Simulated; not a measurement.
According to PBE+D3(BJ) (plane waves, PAW), Ce in the fcc (Cu type) structure (Fm-3m) relaxes to a = 4.592 Å. Ce has 12 nearest neighbours from 3.25 Å (cuboctahedral).

Electronic character: metallic (no gap). The magnetic state found is non-magnetic (starting moments vanished).

An equation-of-state fit gives a bulk modulus of 47.3 GPa. The relaxed-ion elastic constants in GPa are C11 = 69.0, C12 = 35.5, C44 = 62.3. The elastic constants imply a Debye temperature near 223 K.

Its a lies far below the tabulated 5.16 Å, which belongs to γ-cerium with its localised 4f moment. The non-magnetic state found here is closer in kind to the collapsed α phase, also fcc.

The cell was relaxed with PBE+D3(BJ) under the symmetry of its start. The workflow began spin-polarised and lost its moments. The volume is therefore not that of γ-cerium, and errors of the functional and the dispersion correction may add to the difference. The 4f shell is in the valence. No Hubbard U is applied. The pairwise dispersion correction was not fitted to metals. As this level gives no gap, shear constants depend on the k-mesh and smearing (Fermi–Dirac, 0.1 eV here). On the denser mesh and wider smearing of the elastic run this cell carries a stress of 0.4 GPa. Scalar-relativistic: spin–orbit coupling is off unless named, which matters more the heavier the elements.

Potentials: the later of the program's two PAW sets.
